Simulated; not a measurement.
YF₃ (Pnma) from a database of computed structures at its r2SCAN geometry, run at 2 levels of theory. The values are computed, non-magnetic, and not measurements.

The PBE+SOC input:
```yaml
crystal:
  lattice:
    - [6.377079067, 0.0, 0.0]
    - [0.0, 6.8615147887, 0.0]
    - [0.0, 0.0, 4.3752844225]
  atoms:
    - { symbol: "Y", position: [0.63111207, 0.75, 0.9379507315] }
    - { symbol: "Y", position: [0.86888793, 0.25, 0.4379507315] }
    - { symbol: "Y", position: [0.13111207, 0.75, 0.5620492685] }
    - { symbol: "Y", position: [0.36888793, 0.25, 0.0620492685] }
    - { symbol: F, position: [0.1652895611, 0.4368041087, 0.3797495973] }
    - { symbol: F, position: [0.3347104389, 0.5631958913, 0.8797495973] }
    - { symbol: F, position: [0.6652895611, 0.0631958913, 0.1202504027] }
    - { symbol: F, position: [0.8347104389, 0.9368041087, 0.6202504027] }
    - { symbol: F, position: [0.5224907133, 0.25, 0.5881500036] }
    - { symbol: F, position: [0.9775092867, 0.75, 0.0881500036] }
    - { symbol: F, position: [0.0224907133, 0.25, 0.9118499964] }
    - { symbol: F, position: [0.4775092867, 0.75, 0.4118499964] }
    - { symbol: F, position: [0.1652895611, 0.0631958913, 0.3797495973] }
    - { symbol: F, position: [0.3347104389, 0.9368041087, 0.8797495973] }
    - { symbol: F, position: [0.6652895611, 0.4368041087, 0.1202504027] }
    - { symbol: F, position: [0.8347104389, 0.5631958913, 0.6202504027] }
kpoints:
  mp_grid: { grid: [4, 4, 6] }
  band_path:
    path:
      - [0.0, 0.0, 0.0]
      - [0.5, 0.0, 0.0]
      - [0.5, 0.5, 0.0]
      - [0.0, 0.5, 0.0]
      - [0.0, 0.0, 0.5]
      - [0.5, 0.0, 0.5]
      - [0.5, 0.5, 0.5]
      - [0.0, 0.5, 0.5]
      - [0.114583, 0.0, 0.447917]
      - [0.0, 0.0, 0.479167]
    npoints: 1
hamiltonian:
  xc: pbe
scf:
  occupations: { method: fixed }
  n_extra_bands: 16
magnetization:
  noncollinear: true
  spin_orbit: true
output:
  forces: true
  stress: true
  eigenvalues: true
```

Main results, then, where recorded, the levels near the gap in eV from the Fermi energy (columns number the bands from 0), one row a point of the path (Γ, X, S, Y, Z, U, R, T, (0.115, 0, 0.448), Γ–Z (0.96)):
```
Crystal: 16 atoms, lattice volume = 191.447 Å³
Symmetry: 8 space group operations + 8 with time reversal
Magnetic group: BNS 62.442 (UNI 540)
```
```
Basis set: ecut = 420 eV, 3749 PW (Γ)
k-points: 36 of 96
SCF 1 converged in 9 iterations: F = -25130.387556 eV  dr2 = 6.57e-8
Free energy (F): -25130.387556 eV
Fermi energy:    5.539928 eV
--- Forces (eV/Å), atoms counted from 1 ---
  atom   1  Y       0.00101      0.00000      0.01553
  atom   2  Y     -0.00101      0.00000      0.01553
  atom   3  Y       0.00101      0.00000    -0.01553
  atom   4  Y     -0.00101      0.00000    -0.01553
  atom   5  F       0.00995      0.01153    -0.00056
  atom   6  F     -0.00995    -0.01153    -0.00056
  atom   7  F       0.00995    -0.01153      0.00056
  atom   8  F     -0.00995      0.01153      0.00056
  atom   9  F     -0.00098      0.00000      0.01440
  atom  10  F       0.00098      0.00000      0.01440
  atom  11  F     -0.00098      0.00000    -0.01440
  atom  12  F       0.00098      0.00000    -0.01440
  atom  13  F       0.00995    -0.01153    -0.00056
  atom  14  F     -0.00995      0.01153    -0.00056
  atom  15  F       0.00995      0.01153      0.00056
  atom  16  F     -0.00995    -0.01153      0.00056
--- Stress (GPa, compression-positive) ---
        3.784636       0.000000       0.000000
        0.000000       4.058623       0.000000
        0.000000       0.000000       3.995546
  P = ⅓ Tr σ = 3.9463 GPa (39.463 kbar)
```

With PBE+SOC the valence top lies at k = (0.115, 0, 0.448) and the conduction bottom at Γ–Z (0.96 of the way from Γ), 7.900 eV higher; the smallest vertical gap, at Γ–Z (0.96 of the way from Γ), is 7.900 eV. Least and direct gap differ so little that the kind isn't settled.

**Question.** In the first input these blocks are replaced (the band path and keys that only write files left aside):
```yaml
hamiltonian:
  xc: r2scan
scf:
  occupations: { method: fixed }
  n_extra_bands: 8
```
(magnetization left out)
What comes out?

**Answer.**
```
Basis set: ecut = 500 eV, 4849 PW (Γ)
k-points: 36 of 96
SCF 1 converged in 8 iterations: F = -25193.033342 eV  dr2 = 2.42e-9
Free energy (F): -25193.033342 eV
Fermi energy:    4.945591 eV
--- Forces (eV/Å), atoms counted from 1 ---
  atom   1  Y       0.00035      0.00000    -0.00021
  atom   2  Y     -0.00035      0.00000    -0.00021
  atom   3  Y       0.00035      0.00000      0.00021
  atom   4  Y     -0.00035      0.00000      0.00021
  atom   5  F       0.00003      0.00056    -0.00037
  atom   6  F     -0.00003    -0.00056    -0.00037
  atom   7  F       0.00003    -0.00056      0.00037
  atom   8  F     -0.00003      0.00056      0.00037
  atom   9  F       0.00219      0.00000    -0.00232
  atom  10  F     -0.00219      0.00000    -0.00232
  atom  11  F       0.00219      0.00000      0.00232
  atom  12  F     -0.00219      0.00000      0.00232
  atom  13  F       0.00003    -0.00056    -0.00037
  atom  14  F     -0.00003      0.00056    -0.00037
  atom  15  F       0.00003      0.00056      0.00037
  atom  16  F     -0.00003    -0.00056      0.00037
--- Stress (GPa, compression-positive) ---
        0.009551       0.000000       0.000000
        0.000000       0.042962       0.000000
        0.000000       0.000000       0.018236
  P = ⅓ Tr σ = 0.0236 GPa (0.236 kbar)
```
```tsv
band_59	band_60	band_61	band_62	band_63	band_64	band_65	band_66
-0.284	-0.161	-0.106	-0.080	-0.036	8.767	9.002	9.083
-0.319	-0.129	-0.129	-0.129	-0.129	8.946	8.946	9.222
-0.403	-0.148	-0.148	-0.148	-0.148	9.131	9.131	9.131
-0.369	-0.209	-0.209	-0.149	-0.149	8.931	8.931	9.103
-0.446	-0.387	-0.387	0.000	0.000	8.677	8.677	9.119
-0.569	-0.429	-0.429	-0.035	-0.035	8.718	8.718	9.172
-0.619	-0.208	-0.208	-0.208	-0.208	9.000	9.000	9.000
-0.482	-0.390	-0.390	-0.091	-0.091	8.852	8.852	8.999
-0.434	-0.405	-0.380	-0.015	0.000	8.680	8.707	9.115
-0.438	-0.395	-0.381	-0.001	0.000	8.674	8.684	9.112
```
Least and direct gap differ so little that the kind isn't settled. The mean stress is close to zero (0.02 GPa).

Totals of different functionals, or with and without spin-orbit coupling, can't be compared.

Only the levels marked +SOC include spin-orbit coupling.

Time and hardware: 5 timed runs behind this (inputs of 16 atoms) needed 27 s to 3 min of wall time each (median 34 s), on one NVIDIA H100 GPU, with 2 threads of AMD EPYC 7R13 (Zen 3). Of these: r2SCAN single point, 27 s; PBE band structure, 28 s; r2SCAN relaxation, 34 s; PBE relaxation, 3 min. Each time covers all that its run computed. The hosts were shared, and the program was a development build.
